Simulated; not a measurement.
Here is the system:

BeSe:
```cif
data_BeSe
_chemical_formula_sum 'Be1 Se1'
_space_group_name_H-M_alt 'P 1'
_space_group_IT_number 1
_cell_length_a 3.65009
_cell_length_b 3.65009
_cell_length_c 3.65009
_cell_angle_alpha 60.000
_cell_angle_beta 60.000
_cell_angle_gamma 60.000
loop_
_space_group_symop_operation_xyz
  'x, y, z'
loop_
_atom_site_label
_atom_site_type_symbol
_atom_site_fract_x
_atom_site_fract_y
_atom_site_fract_z
_atom_site_occupancy
Be1 Be 0.25000 0.25000 0.25000 1
Se1 Se 0.50000 0.50000 0.50000 1
```

This is the r²SCAN-relaxed structure.

**Question.** All from the unnamed program at the r²SCAN level (PAW), unless another level is named. Give the band gap.

**Answer.** 3.12 eV (indirect).

**Question.** Give the hole effective mass, band 3 of 3 at the edge.

**Answer.** 0.25 along [100], 0.17 along [110], 0.16 along [111] (mₑ).

**Question.** Next, the hole effective mass, band 2 of 3 at the edge?

**Answer.** 0.48 along [100], 0.48 along [110], 1.1 along [111] (mₑ).

**Question.** And the weight of the valence-edge state by species (Voronoi cells)?

**Answer.** Se 78 %, Be 22 %.

**Question.** Predict the valence-band maximum.

**Answer.** at Γ.

**Question.** What about the conduction-band minimum?

**Answer.** at X (3 equivalent valleys).

Space group F-43m (zinc blende). Symmetry was held in the r²SCAN relaxation. The volume moved by 27 % from the start of the relaxation. Scalar-relativistic: spin–orbit coupling is off unless named, which matters more the heavier the elements.

Potentials: the later of the program's two PAW sets.
